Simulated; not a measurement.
## Li2ZnCl4: a ladder of calculations

Cell of run 1: an entry of the Crystallography Open Database (COD), atoms as given.

```cif
data_Li2ZnCl4
_symmetry_space_group_name_H-M 'Fd-3m:1'
_symmetry_Int_Tables_number 227
_cell_length_a 10.3458
_cell_length_b 10.3458
_cell_length_c 10.3458
_cell_angle_alpha 90.000
_cell_angle_beta 90.000
_cell_angle_gamma 90.000
loop_
_atom_site_label
_atom_site_type_symbol
_atom_site_symmetry_multiplicity
_atom_site_Wyckoff_symbol
_atom_site_fract_x
_atom_site_fract_y
_atom_site_fract_z
Li Li 16 d 0.1250 0.1250 0.6250
Zn Zn 8 a 0.7500 0.7500 0.2500
Cl Cl 32 e 0.8779 0.8779 0.3779
```

One atom of each set is listed; the run and its k-mesh use a cell of 14 atoms with edges of 7.32, 7.32, 7.32 Å.

Relaxed positions (PBE, cell held):

Li (0.1250, 0.1250, 0.6250)
Zn (0.7500, 0.7500, 0.2500)
Cl (0.8785, 0.8785, 0.3785)

All runs are DFT with the program (plane waves and PAW, scalar-relativistic unless spin–orbit coupling is named, Γ-centred meshes, Fermi–Dirac smearing where given) in this cell.

Run 1: PBE, gradients read without the response of the cores, atoms as given; 420 eV, 5×5×5 k-points, smearing 0.02 eV.
Run 2: PBE, gradients read without the response of the cores, atoms relaxed; 420 eV, 5×5×5 k-points, smearing 0.02 eV.
Run 3: r2SCAN, gradients read without the response of the cores, at the relaxed atoms; 500 eV, 5×5×5 k-points, smearing 0.02 eV.

| run | Cl V_zz (η) |
| --- | --- |
| 1 | 12.31 (0.00) |
| 2 | ? |
| 3 | 11.57 (0.00) |

V_zz in 10²¹ V/m²; 1 of the 3 sets of like atoms are followed.

Task: Estimate the row of run 2.

Result: Cl: 12.36 (0.00). It lies nearest to run 1, from whose tensors on these sites it differs by 0.05 at most (largest principal value of the difference, on Cl). Taken one at a time, the functional (r2SCAN with its higher cutoff) moves the tensors on these sites by up to 0.79 (largest principal value of the change, on Cl), the positions of the atoms (as given or relaxed) by 0.05 (Cl).

Timing: 3 timed runs behind this (inputs of 14 atoms) took 7.4 to 15 s of wall time each, on one thread of AMD EPYC 9R14 (Zen 4). Launch command: `dft run input.yaml --threads 1 --pin off --max-ram 3072MiB --backend cpu --events-out ev --progress --plain --runs-dir out`. The hosts were shared, so the times are rough. The program was a development build.
